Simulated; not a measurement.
Consider the following.

AlBW:
```cif
data_Al4B4W4
_chemical_formula_sum 'W4 Al4 B4'
_space_group_name_H-M_alt 'Cmcm'
_space_group_IT_number 63
_space_group_name_Hall '-C 2c 2'
_cell_length_a 3.20011
_cell_length_b 13.91872
_cell_length_c 3.10666
_cell_angle_alpha 90.000
_cell_angle_beta 90.000
_cell_angle_gamma 90.000
loop_
_atom_site_label
_atom_site_type_symbol
_atom_site_symmetry_multiplicity
_atom_site_Wyckoff_symbol
_atom_site_fract_x
_atom_site_fract_y
_atom_site_fract_z
_atom_site_occupancy
W1 W 4 c 0.00000 0.09025 0.75000 1
Al1 Al 4 c 0.00000 0.69993 0.25000 1
B1 B 4 c 0.00000 0.53449 0.25000 1
```
(The calculation used a cell of 6 atoms; values per cell refer to that cell.)

This is the r²SCAN-relaxed structure.

Question: All from the unnamed program at the r²SCAN level (PAW), unless another level is named. Give the electronic character.

Answer: metallic (no gap).

Question: What about the density of states at the Fermi level?

Answer: 0.17 states/eV per atom (mean over ±0.08 eV).

Question: And the formation energy from the elements (no fitted shifts)?

Answer: -0.33 eV/atom.

The workflow started from an entry of the Crystallography Open Database (COD, 293 K). Whether it is the stable phase at ambient conditions was not checked. Symmetry was held in the r²SCAN relaxation; its stability against distortions is not shown here. No spin polarisation was allowed. The references are the lowest solids computed at this level, not always the standard phases. Scalar-relativistic: spin–orbit coupling is off unless named, which matters more the heavier the elements.

Potentials: the later of the program's two PAW sets.
